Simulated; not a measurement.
A starting guess for Si:

```
CELL_PARAMETERS angstrom
     -1.67458     1.67458     3.25232
      1.67458    -1.67458     3.25232
      1.67458     1.67458    -3.25232
ATOMIC_POSITIONS crystal
  Si 0.81900 0.81900 0.00000
  Si 0.18100 0.18100 0.00000
```

Problem. What pressure and largest force component does the unnamed program at the r²SCAN level (PAW) find here?

Solution. -3.1 GPa and 1.01 eV/Å.

Problem. Cell and atoms are relaxed under the start's symmetry. What changes?

Solution. The volume shrinks by 4.1 % and the energy changes by -52 meV/atom; space group I4/mmm. Structure at the end of this first relaxation, on a coarse k-mesh:
```
CELL_PARAMETERS angstrom
     -1.68262     1.68262     3.08963
      1.68262    -1.68262     3.08963
      1.68262     1.68262    -3.08963
ATOMIC_POSITIONS crystal
  Si 0.80903 0.80903 0.00000
  Si 0.19097 0.19097 0.00000
```

The start of the workflow was typed in or built on a structure type; the Crystallography Open Database copy checked does not list it. It is not the phase usual at ambient conditions (space group No. 227). The r²SCAN relaxation kept the symmetry of its start; whether a distortion lowers the energy is not shown.

Potentials: the later of the program's two PAW sets.
